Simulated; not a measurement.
Q: La$_{3}$In (Cu3Au type, space group No. 221) is relaxed with the unnamed program at the PBE level (PAW). What lattice parameters of the conventional cell result?

A: a = 5.078 Å.

Space group Pm-3m (Cu3Au type). The first step of the workflow began from a Materials Project structure, measured or hypothetical; the Crystallography Open Database files this formula in space group No. 221, but the cells were not matched. Whether it is the stable phase at ambient conditions was not checked. The cell was relaxed with PBE under the symmetry of its start; whether a distortion lowers the energy is not shown. Scalar-relativistic: spin–orbit coupling is off unless named, which matters more the heavier the elements.

Potentials: the earlier of the program's two PAW sets.
